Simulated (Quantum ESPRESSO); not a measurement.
Field gradients of LaOF from a PBE PAW density (pw.x of a modified build of Quantum ESPRESSO, JTH datasets) with the all-electron reconstruction of Petrilli and co-workers, 30 Ha, k-mesh 6×6×4 through Γ:

```
LaFO
1.0
    4.06924     0.00000     0.00000
    0.00000     4.06924     0.00000
    0.00000     0.00000     5.81392
La O F
2 2 2
Direct
  0.50000   0.00000   0.71571
  0.00000   0.50000   0.28429
  0.00000   0.00000   0.50000
  0.50000   0.50000   0.50000
  0.50000   0.50000   0.00000
  0.00000   0.00000   0.00000
```
Geometry: a computed entry of the Materials Project; it was not checked against measured cells. It is LaOF in P4/nmm; whether this form has been observed was not checked. Stability against distortions was not tested. The run has no spin polarisation.

Vzz is the sum of three terms, each taken along its main axis: the smooth valence density, the ions (nucleus and frozen core) with the augmentation charges of all other spheres, and the all-electron minus smooth density in the atom's own sphere. The split hangs on the datasets.  Cores are frozen. La had no test against all-electron runs. Spin–orbit coupling is left out, a limit on La.

| site | smooth valence density | ions and other spheres | own sphere | Vzz (a.u.) |
|---|---|---|---|---|
| La (atoms 1, 2) | 0.013 | -0.016 | [?] | [?] |

**Question.** Some entries are withheld; supply them.

**Answer.** 
- La (atoms 1, 2), own sphere: 0.387
- La (atoms 1, 2), Vzz (a.u.): 0.384
